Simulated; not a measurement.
Values for one crystal, relaxed and computed with plane-wave PAW r²SCAN; other levels are named.

* **Volume per atom**: 15.94 Å³
* **Band gap**: 6.35 eV (smallest direct gap 6.37 eV)
* **Young's modulus**: 75.1 GPa
* **Debye temperature from the elastic constants**: 489 K
* **HSE06 gap on the r²SCAN cell**: 7.46 eV
* **Elastic constants (relaxed ions, GPa)**: C11 = 81.6, C12 = 32.9, C13 = 65.7, C14 = 23.2, C33 = 246, C44 = 44.5
* **Conduction-band minimum**: at Γ

Q: Which of these materials gives this?
(A) SiGe, Pmma (Si on 2e, Ge on 2f)
(B) MgO, P4_2/mnm (Mg on 4g, O on 4f)
(C) CoO, nearly rock salt
(D) SiO2, R32 (Si on 9e, O on 9e, O on 9d)

A: D, SiO2, R32 (Si on 9e, O on 9e, O on 9d)

The workflow started from a Materials Project entry (that database holds measured and hypothetical structures alike); the Crystallography Open Database copy checked does not list it. It is not the phase usual at ambient conditions (α-quartz, space group No. 152 or 154). Symmetry was held in the r²SCAN relaxation; phonons show weakly imaginary modes.

Potentials: the earlier of the program's two PAW sets. The files were generated under PBE; for other functionals the program regenerates the frozen cores, and for LDA and PBEsol the local potential too.
